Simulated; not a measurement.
Relaxation: LiRh2O4

The input file (plane waves):

```yaml
crystal:
  lattice:
    - [0.0, 4.10494362, 4.10494362]
    - [4.10494362, 0.0, 4.10494362]
    - [4.10494362, 4.10494362, 0.0]
  atoms:
    - { symbol: Li, position: [0.0, 0.0, 0.0] }
    - { symbol: Li, position: [0.25, 0.25, 0.25] }
    - { symbol: Rh, position: [0.625, 0.625, 0.625] }
    - { symbol: Rh, position: [0.125, 0.625, 0.625] }
    - { symbol: Rh, position: [0.625, 0.625, 0.125] }
    - { symbol: Rh, position: [0.625, 0.125, 0.625] }
    - { symbol: O, position: [0.39, 0.39, 0.39] }
    - { symbol: O, position: [0.42, 0.86, 0.86] }
    - { symbol: O, position: [0.39, 0.39, 0.83] }
    - { symbol: O, position: [0.86, 0.42, 0.86] }
    - { symbol: O, position: [0.83, 0.39, 0.39] }
    - { symbol: O, position: [0.86, 0.86, 0.86] }
    - { symbol: O, position: [0.39, 0.83, 0.39] }
    - { symbol: O, position: [0.86, 0.86, 0.42] }
  symmetry: { tolerance: 0.0003 }
kpoints:
  mp_grid: { grid: [7, 7, 7], shift: [0, 0, 0] }
magnetization:
  spin_polarized: false
scf:
  occupations: { method: fermi_dirac }
  lower_state_search: "off"
hamiltonian:
  pseudopotentials: { kind: paw }
  xc: r2scan
basis:
  ecutwfc: 500
  fft_grid_basis: typed
relax:
  max_steps: 80
  cell: { p_target: 5.0 }
output:
  forces: true
  stress: true
  eigenvalues: true
  bader: true
  populations: true
  elf: true
  write_potential: true
  volumetric_format: npy
  dos:
    e_range: [-12, 8]
    de: 0.05
    projected: { site_lists: { Li: [Li], O: [O], Rh: [Rh] } }
checkpoint:
  read: saved_state
```

The command:

```bash
dft run input.yaml --threads 2 --pin off --max-ram 3584MiB --backend cpu --events-out ev --progress --plain --runs-dir out
```

Origin of the cell: a known structure type with other elements, at an estimated volume, so it need not be a known compound.

The smearing width isn't typed, so it takes its default of 0.1 eV.

The saved state is a converged single point of the same cell.

Steps («new basis» is an SCF on plane waves selected anew at the same cell):

```
step  ΔH (meV/atom)  max force component (eV/Å)  P (GPa)  volume (Å³)  SCF iterations   step was
   1            0.0                       1.401    32.70       138.34               6   accepted
   2          -86.4                       0.439    10.40       146.81               7   accepted
   3          -94.2                       0.109     5.20       148.18               6   accepted
   4          -95.0                       0.003     4.80       147.36               5   accepted
   5          -95.0                       0.001     4.99       147.13               6   accepted
   6          -95.4                       0.001     4.97       147.13               7  new basis
```

Step 1, with forces in eV/Å:

```xyz
14
Lattice="0.000 4.105 4.105 4.105 0.000 4.105 4.105 4.105 0.000" Properties=species:S:1:pos:R:3:forces:R:3 pbc="T T T" step=1
Li    0.000    0.000    0.000    0.000    0.000    0.000
Li    2.052    2.052    2.052    0.000    0.000    0.000
Rh    5.131    5.131    5.131    0.000    0.000    0.000
Rh    5.131    3.079    3.079    0.000    0.000    0.000
Rh    3.079    3.079    5.131    0.000    0.000    0.000
Rh    3.079    5.131    3.079    0.000    0.000    0.000
O     3.202    3.202    3.202   -1.401   -1.401   -1.401
O     7.061    5.254    5.254    1.401   -1.401   -1.401
O     5.008    5.008    3.202    1.401    1.401   -1.401
O     5.254    7.061    5.254   -1.401    1.401   -1.401
O     3.202    5.008    5.008   -1.401    1.401    1.401
O     7.061    7.061    7.061    1.401    1.401    1.401
O     5.008    3.202    5.008    1.401   -1.401    1.401
O     5.254    5.254    7.061   -1.401   -1.401    1.401
```

Step 2, with forces in eV/Å:

```xyz
14
Lattice="0.000 4.187 4.187 4.187 0.000 4.187 4.187 4.187 0.000" Properties=species:S:1:pos:R:3:forces:R:3 pbc="T T T" step=2
Li    0.000    0.000    0.000    0.000    0.000    0.000
Li    2.094    2.094    2.094    0.000    0.000    0.000
Rh    5.234    5.234    5.234    0.000    0.000    0.000
Rh    5.234    3.140    3.140    0.000    0.000    0.000
Rh    3.140    3.140    5.234    0.000    0.000    0.000
Rh    3.140    5.234    3.140    0.000    0.000    0.000
O     3.248    3.248    3.248   -0.439   -0.439   -0.439
O     7.219    5.342    5.342    0.439   -0.439   -0.439
O     5.126    5.126    3.248    0.439    0.439   -0.439
O     5.342    7.219    5.342   -0.439    0.439   -0.439
O     3.248    5.126    5.126   -0.439    0.439    0.439
O     7.219    7.219    7.219    0.439    0.439    0.439
O     5.126    3.248    5.126    0.439   -0.439    0.439
O     5.342    5.342    7.219   -0.439   -0.439    0.439
```

Step 3, with forces in eV/Å:

```xyz
14
Lattice="0.000 4.200 4.200 4.200 0.000 4.200 4.200 4.200 0.000" Properties=species:S:1:pos:R:3:forces:R:3 pbc="T T T" step=3
Li    0.000    0.000    0.000    0.000    0.000    0.000
Li    2.100    2.100    2.100    0.000    0.000    0.000
Rh    5.250    5.250    5.250    0.000    0.000    0.000
Rh    5.250    3.150    3.150    0.000    0.000    0.000
Rh    3.150    3.150    5.250    0.000    0.000    0.000
Rh    3.150    5.250    3.150    0.000    0.000    0.000
O     3.245    3.245    3.245   -0.109   -0.109   -0.109
O     7.255    5.345    5.345    0.109   -0.109   -0.109
O     5.155    5.155    3.245    0.109    0.109   -0.109
O     5.345    7.255    5.345   -0.109    0.109   -0.109
O     3.245    5.155    5.155   -0.109    0.109    0.109
O     7.255    7.255    7.255    0.109    0.109    0.109
O     5.155    3.245    5.155    0.109   -0.109    0.109
O     5.345    5.345    7.255   -0.109   -0.109    0.109
```

Step 4, with forces in eV/Å:

```xyz
14
Lattice="0.000 4.192 4.192 4.192 0.000 4.192 4.192 4.192 0.000" Properties=species:S:1:pos:R:3:forces:R:3 pbc="T T T" step=4
Li    0.000    0.000    0.000    0.000    0.000    0.000
Li    2.096    2.096    2.096    0.000    0.000    0.000
Rh    5.240    5.240    5.240    0.000    0.000    0.000
Rh    5.240    3.144    3.144    0.000    0.000    0.000
Rh    3.144    3.144    5.240    0.000    0.000    0.000
Rh    3.144    5.240    3.144    0.000    0.000    0.000
O     3.231    3.231    3.231   -0.003   -0.003   -0.003
O     7.249    5.327    5.327    0.003   -0.003   -0.003
O     5.153    5.153    3.231    0.003    0.003   -0.003
O     5.327    7.249    5.327   -0.003    0.003   -0.003
O     3.231    5.153    5.153   -0.003    0.003    0.003
O     7.249    7.249    7.249    0.003    0.003    0.003
O     5.153    3.231    5.153    0.003   -0.003    0.003
O     5.327    5.327    7.249   -0.003   -0.003    0.003
```

Step 6, with forces in eV/Å:

```xyz
14
Lattice="0.000 4.190 4.190 4.190 0.000 4.190 4.190 4.190 0.000" Properties=species:S:1:pos:R:3:forces:R:3 pbc="T T T" step=6
Li    0.000    0.000    0.000    0.000    0.000    0.000
Li    2.095    2.095    2.095    0.000    0.000    0.000
Rh    5.238    5.238    5.238    0.000    0.000    0.000
Rh    5.238    3.143    3.143    0.000    0.000    0.000
Rh    3.143    3.143    5.238    0.000    0.000    0.000
Rh    3.143    5.238    3.143    0.000    0.000    0.000
O     3.229    3.229    3.229    0.001    0.001    0.001
O     7.246    5.324    5.324   -0.001    0.001    0.001
O     5.151    5.151    3.229   -0.001   -0.001    0.001
O     5.324    7.246    5.324    0.001   -0.001    0.001
O     3.229    5.151    5.151    0.001   -0.001   -0.001
O     7.246    7.246    7.246   -0.001   -0.001   -0.001
O     5.151    3.229    5.151   -0.001    0.001   -0.001
O     5.324    5.324    7.246    0.001    0.001   -0.001
```

- Enthalpy lowered by: 95.4 meV/atom
- Volume change: 6.35 %
- Final pressure: 4.97 GPa
- Relaxation steps listed: 6
- Gap on the mesh: none (metal)

Caveats: no moments, though an odd count or open d shells may carry them; the relaxation held the start's symmetry, so the end may be a saddle point.

The run took 2.3 min on 2 threads of Arm Neoverse V2, on a shared host, peak memory 0.97 GiB, from a saved density.
